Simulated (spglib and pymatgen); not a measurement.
# NbAu2: one structure

This cell was written in a non-standard basis with a shifted origin.

```yaml
crystal:
  lattice:
    - [4.67647, 0.00000, 0.00000]
    - [-7.01471, 4.04994, 2.74310]
    - [2.33824, -4.04994, 2.74310]
  atoms:
    - { symbol: Au, position: [0.08773, 0.88829, 0.34154] }
    - { symbol: Au, position: [0.58773, 0.38829, 0.84154] }
    - { symbol: Au, position: [0.92106, 0.05496, 0.17488] }
    - { symbol: Au, position: [0.42106, 0.55496, 0.67488] }
    - { symbol: Nb, position: [0.50440, 0.97163, 0.75821] }
    - { symbol: Nb, position: [0.00440, 0.47163, 0.25821] }
```

Q: What is the symmetry of this crystal? Give space group, standard cell and sites.

A: Hexagonal, point group 6/mmm, Pearson symbol hP3; the primitive cell holds 3 atoms. Sites, in one of the equivalent choices of origin:

Space group P6/mmm (No. 191); a = b = 4.6765 Å, c = 2.7431 Å, α = β = 90.00°, γ = 120.00°

| atom | site | symmetry | x | y | z |
|---|---|---|---|---|---|
| Nb | 1a | 6/mmm | 0.0000 | 0.0000 | 0.0000 |
| Au | 2d | -6m2 | 0.3333 | 0.6667 | 0.5000 |

Structure: Materials Project mp-1606, relaxed with DFT. By spglib and pymatgen, symprec 0.01 Å.
